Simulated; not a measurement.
Polymorphs of CdTe, each relaxed with PBEsol in a plane-wave PAW code:

A: P6_222, a = 4.5233 Å, b = 4.5233 Å, c = 10.2637 Å, α = 90.00°, β = 90.00°, γ = 120.00°

B: rock salt (Fm-3m), a = b = c = 5.9976 Å, α = β = γ = 90.00°

C: CsCl type (Pm-3m), a = b = c = 3.7028 Å, α = β = γ = 90.00°

D: zinc blende (F-43m), a = b = c = 6.490 Å, α = β = γ = 90.00°

Problem. Rank these by energy per atom at 0 K (lowest first), as PBEsol gives it.

Solution. D (+0 meV/atom), A (+81 meV/atom), B (+119 meV/atom), C (+467 meV/atom)

Problem. Give each one's gap.

Solution. A 0.09 eV; B no gap; C no gap; D 0.65 eV.

Typed or built starts, not in the databases checked: A; C. Not the usual ambient phase: A; B; C. Unstable at this level: C. All cells were relaxed under the symmetry of their starts (and spin orders); stability against distortions was not tested throughout. Spin–orbit coupling is left out wherever it is not named.

Energies hold the estimated change up to a 700 eV cutoff; steps of a few meV lie near the error of the meshes.

Potentials: the earlier of the program's two PAW sets. The files were generated under PBE; for other functionals the program regenerates the frozen cores, and for LDA and PBEsol the local potential too.
